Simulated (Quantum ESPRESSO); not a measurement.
Field gradients of CaTiF$_{6}$ from PBE PAW (JTH datasets; density from pw.x of a modified build of Quantum ESPRESSO, gradients reconstructed from it by a script), 22.5 Ha, k-mesh 5×5×5 through Γ:

```
CELL_PARAMETERS angstrom
      2.91224     1.68139     4.78118
     -2.91224     1.68139     4.78118
      0.00000    -3.36277     4.78118
ATOMIC_POSITIONS crystal
  Ca 0.50000 0.50000 0.50000
  Ti 0.00000 0.00000 0.00000
  F  0.77066 0.77066 0.22410
  F  0.22934 0.22934 0.77590
  F  0.22410 0.77066 0.77066
  F  0.77590 0.22934 0.22934
  F  0.77066 0.22410 0.77066
  F  0.22934 0.77590 0.22934
```
The cell was made here from a computed Materials Project entry: F3 and its equivalents moved by 0.04 Å along (0.00, 0.13, -0.99), space group kept. The parent is CaTiF6 in R-3m; whether this form has been observed was not checked. Stability against distortions was not tested. The run has no spin polarisation.

Vzz is the sum of three terms, each taken along its main axis: the smooth valence density, the ions (nucleus and frozen core) with the augmentation charges of all other spheres, and the all-electron minus smooth density in the atom's own sphere. The split hangs on the datasets.  Cores are frozen. Against all-electron runs on small test molecules, this scheme's |Vzz| missed by −6 to +4 % (−29 % in KF) on F. Ca, Ti had no test against all-electron runs.

```
site                        smooth valence density  ions and other spheres  own sphere  Vzz (a.u.)
--------------------------  ----------------------  ----------------------  ----------  ----------
Ca (atom 1)                                  0.017                  -0.016  (withheld)  (withheld)
Ti (atom 2)                                 -0.045                   0.041  (withheld)  (withheld)
F (atoms 3, 4, 5, 6, 7, 8)                  -0.501                   0.633  (withheld)  (withheld)
```

Task: Complete the blanks.

Result: 
- Ca (atom 1), own sphere: 0.032
- Ca (atom 1), Vzz (a.u.): 0.033
- Ti (atom 2), own sphere: -0.112
- Ti (atom 2), Vzz (a.u.): -0.115
- F (atoms 3, 4, 5, 6, 7, 8), own sphere: 0.534
- F (atoms 3, 4, 5, 6, 7, 8), Vzz (a.u.): 0.667
